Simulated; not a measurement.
A starting guess for YN:

```
CELL_PARAMETERS angstrom
      0.00000     2.62327     2.62327
      2.62327     0.00000     2.62327
      2.62327     2.62327     0.00000
ATOMIC_POSITIONS crystal
  N  0.25000 0.25000 0.25000
  Y  0.00000 0.00000 0.00000
```

What pressure does plane-wave PAW PBEsol find here?

-1.4 GPa.

Cell and atoms are relaxed under the start's symmetry. What changes?

The volume shrinks by 1.1 % and the energy changes by -1 meV/atom; space group F-43m. Structure at the end of this first relaxation, on a coarse k-mesh:
```
CELL_PARAMETERS angstrom
      0.00000     2.61333     2.61333
      2.61333     0.00000     2.61333
      2.61333     2.61333     0.00000
ATOMIC_POSITIONS crystal
  N  0.25000 0.25000 0.25000
  Y  0.00000 0.00000 0.00000
```

The start of the workflow was typed in or built on a structure type; the Crystallography Open Database copy checked does not list it. COD files the formula under space group No. 225, so this cell is another polymorph or a model. Its standing as an ambient phase is unchecked. Symmetry was held in the PBEsol relaxation; whether a distortion lowers the energy is not shown. The run is not spin-polarised.

Potentials: the later of the program's two PAW sets.
